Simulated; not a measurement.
A starting guess for La₂O₃:

```xyz
5
Lattice="3.9380 0.0000 0.0000 -1.9690 3.4104 0.0000 0.0000 0.0000 6.1360" Properties=species:S:1:pos:R:3 pbc="T T T"
La     0.0000     2.2736     1.5138
La     1.9690     1.1368     4.6222
O      0.0000     0.0000     0.0000
O      0.0000     2.2736     3.9700
O      1.9690     1.1368     2.1660
```

Problem. What pressure and largest force component does PBE (plane waves, PAW) find here?

Solution. 1.0 GPa and 0.06 eV/Å.

Problem. Cell and atoms are relaxed under the start's symmetry. What changes?

Solution. The volume grows by 1.0 % and the energy changes by -1 meV/atom; space group P-3m1. Structure at the end of this first relaxation, on a coarse k-mesh:
```xyz
5
Lattice="3.9408 0.0000 0.0000 -1.9704 3.4128 0.0000 0.0000 0.0000 6.1874" Properties=species:S:1:pos:R:3 pbc="T T T"
La     0.0000     2.2752     1.5305
La     1.9704     1.1376     4.6568
O      0.0000     0.0000     0.0000
O      0.0000     2.2752     3.9931
O      1.9704     1.1376     2.1942
```

The cell was relaxed with PBE under the symmetry of its start. Scalar-relativistic: spin–orbit coupling is off unless named, which matters more the heavier the elements.

Potentials: the later of the program's two PAW sets.
